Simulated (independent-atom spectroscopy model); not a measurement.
**X-ray reflectivity of WS₂ / SiO₂**

Simulated: specular X-ray reflectivity by Parratt recursion with Névot-Croce roughness and Henke factors; no beam divergence or background; θ is the grazing angle of incidence, not 2θ. Photon energy 8047.8 eV; layers from the top.

| layer | density (g/cm³) | thickness (nm) | roughness of its top (nm) |
| --- | --- | --- | --- |
| WS₂ | 7.24 | 15.1 | 0.94 |
| SiO₂ | 2.2 | substrate | 0.77 |

(θ (°), log₁₀ R): (0.100, -0.02), (0.150, -0.03), (0.200, -0.04), (0.250, -0.07), (0.300, -0.12), (0.350, -0.26), (0.400, -0.71), (0.450, -1.93), (0.500, -1.66), (0.550, -1.55), (0.600, -1.86), (0.650, -2.62), (0.700, -3.25), (0.750, -2.61), (0.800, -2.53), (0.850, -2.78), (0.900, -3.40), (0.950, -4.70), (1.000, -3.65), (1.050, -3.40), (1.100, -3.51), (1.150, -3.92), (1.200, -4.97), (1.250, -5.00), (1.300, -4.35), (1.350, -4.27), (1.400, -4.49), (1.450, -5.05), (1.500, -6.82), (1.550, -5.51), (1.600, -5.16), (1.650, -5.19), (1.700, -5.50), (1.750, -6.18), (1.800, -6.92), (1.850, -6.23), (1.900, -6.05), (1.950, -6.17), (2.000, -6.53), (2.050, -7.18)

The reflectivity stays below one half from 0.4° on. Away from its ends the grid shows 6 minima deeper than 0.02 in log₁₀ R, and log₁₀ R is -7.2 at 2.05°.
